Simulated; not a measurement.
CaI$_{2}$:
```cif
data_CaI2
_chemical_formula_sum 'Ca1 I2'
_space_group_name_H-M_alt 'P 1'
_space_group_IT_number 1
_cell_length_a 4.43298
_cell_length_b 4.43298
_cell_length_c 6.92264
_cell_angle_alpha 90.000
_cell_angle_beta 90.000
_cell_angle_gamma 120.000
loop_
_space_group_symop_operation_xyz
  'x, y, z'
loop_
_atom_site_label
_atom_site_type_symbol
_atom_site_fract_x
_atom_site_fract_y
_atom_site_fract_z
_atom_site_occupancy
Ca1 Ca 0.00000 0.00000 0.00000 1
I1 I 0.33333 0.66667 0.25745 1
I2 I 0.66667 0.33333 0.74255 1
```

Relaxed with PBE+D3(BJ). DFT-PBE+D3(BJ) with PAW potentials gives a gap of 3.42 eV.

What gap does HSE06 give on the same cell (PAW)?

4.49 eV, 1.07 eV more. The hybrid was solved on a coarser mesh and at special points; its gap is the smallest among all of these.

| k | v1 PBE+D3(BJ) | c1 PBE+D3(BJ) | v1 HSE06 | c1 HSE06 |
|---|---|---|---|---|
| Γ | 0.00 | 4.23 | … | … |
| A | -0.38 | 4.26 | … | … |
| K | -1.22 | 4.52 | -1.33 | 5.72 |
| H | -0.78 | 4.72 | … | … |
| M | -0.87 | 3.42 | -0.92 | 4.49 |
| L | -0.72 | 3.56 | … | … |

Top valence (v1) and lowest conduction level (c1) in eV from each method's valence maximum (which need not be a listed point): supply the withheld HSE06 values.


- H, v1 HSE06: -0.83
- H, c1 HSE06: 5.99
- A, v1 HSE06: -0.41
- A, c1 HSE06: 5.46
- Γ, v1 HSE06: 0.00
- Γ, c1 HSE06: 5.25
- L, v1 HSE06: -0.79
- L, c1 HSE06: 4.69

Cost on shared cores: the PBE+D3(BJ) run (SCF on a 7×7×4 mesh, then bands and DOS) very roughly 40 core-seconds, the HSE06 run (SCF on 5×5×3, then a few points) about 2.9 core-minutes (a rough figure); the tasks are unlike.

Space group P-3m1 (CdI2 type). The workflow started from a Materials Project entry (that database holds measured and hypothetical structures alike); the Crystallography Open Database files this formula in space group No. 164, but the cells were not matched. Whether it is the stable phase at ambient conditions was not checked. The PBE+D3(BJ) relaxation kept the symmetry of its start; phonons on a q-mesh show no instability. Scalar-relativistic: spin–orbit coupling is off unless named, which matters more the heavier the elements.

Potentials: the later of the program's two PAW sets.
